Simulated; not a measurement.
AlPd:
```cif
data_AlPd
_chemical_formula_sum 'Pd1 Al1'
_space_group_name_H-M_alt 'P 1'
_space_group_IT_number 1
_cell_length_a 3.04202
_cell_length_b 3.04202
_cell_length_c 3.04202
_cell_angle_alpha 90.000
_cell_angle_beta 90.000
_cell_angle_gamma 90.000
loop_
_space_group_symop_operation_xyz
  'x, y, z'
loop_
_atom_site_label
_atom_site_type_symbol
_atom_site_fract_x
_atom_site_fract_y
_atom_site_fract_z
_atom_site_occupancy
Pd1 Pd 0.00000 0.00000 0.00000 1
Al1 Al 0.50000 0.50000 0.50000 1
```

Relaxed with PBEsol.

### Question
Decompose the optical modes at the zone centre into irreducible representations, and say which are infrared and Raman allowed.

### Answer
Point group m-3m: Γ_opt = T1u. Infrared: T1u. Raman: none.

### Question
Assign frequencies (DFPT, DFT-PBEsol with PAW potentials).

### Answer
T1u 238 cm⁻¹.

Space group Pm-3m (CsCl type). The start of the workflow was typed in or built on a structure type; the Crystallography Open Database copy checked does not list it. Whether it is the stable phase at ambient conditions was not checked. Symmetry was held in the PBEsol relaxation; its stability against distortions is not shown here. No spin polarisation was allowed. As this level gives no gap, phonon frequencies hold no LO–TO term and depend on the k-mesh and smearing (Fermi–Dirac, 0.1 eV here).

Potentials: the later of the program's two PAW sets.
